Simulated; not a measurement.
In2Pt (fluorite or antifluorite type, space group No. 225) under volume change, PBE (plane waves, PAW), scaled uniformly.

| V (Å³/atom) | E − E(relaxed) (meV/atom) | P (GPa) |
|---|---|---|
| 20.618 | [?] | [?] |
| 21.298 | 26.4 | 6.65 |
| 21.978 | 6.2 | 3.01 |
| 22.658 | 0.0 | 0.00 |
| 23.337 | 5.4 | -2.48 |
| 24.017 | 20.3 | -4.48 |
| 24.697 | [?] | [?] |

**Question.** Some entries are withheld; supply them.

**Answer.** 
- 24.697, E − E(relaxed) (meV/atom): 42.9
- 24.697, P (GPa): -6.09
- 20.618, E − E(relaxed) (meV/atom): 63.7
- 20.618, P (GPa): 11.04

**Question.** What does a third-order Birch–Murnaghan fit give for V₀, B₀ and B′?

**Answer.** V₀ = 22.66 Å³/atom, B₀ = 90.2 GPa, B′ = 5.6.

Space group Fm-3m (fluorite or antifluorite type). The workflow started from an entry of the Crystallography Open Database (COD). Its standing as an ambient phase is unchecked. The cell was relaxed with PBE under the symmetry of its start; its stability against distortions is not shown here. No spin polarisation was allowed. Scalar-relativistic: spin–orbit coupling is off unless named, which matters more the heavier the elements.

Potentials: the later of the program's two PAW sets.
